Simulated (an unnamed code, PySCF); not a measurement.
**Question.** Find candidates with highest occupied level -14 to -11 eV (HF/def2-TZVP, PySCF); atomisation energy 580 to 860 kcal/mol (CCSD(T)/CBS(cc-pV(T+d)Z,cc-pV(Q+d)Z) + [CCSDT(Q) - CCSD(T)]/cc-pV(D+d)Z + core + X2C, the unnamed code); orbital gap 4.5 to 7.3 eV (PBE/def2-TZVP, PySCF).

**Answer.** One answer among several that fit: 

```
substance                      highest occupied level  atomisation energy  orbital gap                                                                                          conditions
-----------------------------  ----------------------  ------------------  -----------  --------------------------------------------------------------------------------------------------
CH3F3Si (SMILES F[SiH2]C(F)F)               -12.88 eV      698.1 kcal/mol      5.90 eV  gas phase, geometry PBE-D3(BJ)/def2-SVP; electronic, to ground-state atoms. No spin-orbit coupling
```

Stability and synthesis are not judged here.
